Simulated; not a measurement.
TePt (CsCl type, run as a very nearly cubic tetragonal cell, P4/mmm) at seven volumes, plane-wave PAW PBE, shape and atoms relaxed at each. One row is withheld.

| V (Å³/atom) | P (GPa) |
|---|---|
| 18.558 | 15.24 |
| 19.170 | 9.13 |
| 19.782 | ? |
| 20.394 | 0.00 |
| 21.006 | -3.41 |
| 21.617 | -6.27 |
| 22.229 | -8.65 |

Problem. Fit the shown pressures and predict the withheld one.

Solution. P = (3/2)B₀(x^(7/2) − x^(5/2))[1 + (3/4)(B′ − 4)(x − 1)] with x = (V₀/V)^(2/3). Least squares on the six rows gives V₀ = 20.394 Å³/atom, B₀ = 126 GPa, B′ = 5.28. At V = 19.782, x = 1.0205 and P = 4.16 GPa. The run itself gave 4.09 GPa.

The start of the workflow was typed in or built on a structure type; neither database checked (COD, Materials Project) lists it. COD files the formula under space group No. 166, 194, so this cell is another polymorph or a model. Its standing as an ambient phase is unchecked. Symmetry was held in the PBE relaxation; whether a distortion lowers the energy is not shown. The run is not spin-polarised. Its formation energy is positive at this level, so the cell is at best metastable against the elements. Spin–orbit coupling is left out wherever it is not named.

Potentials: the earlier of the program's two PAW sets.
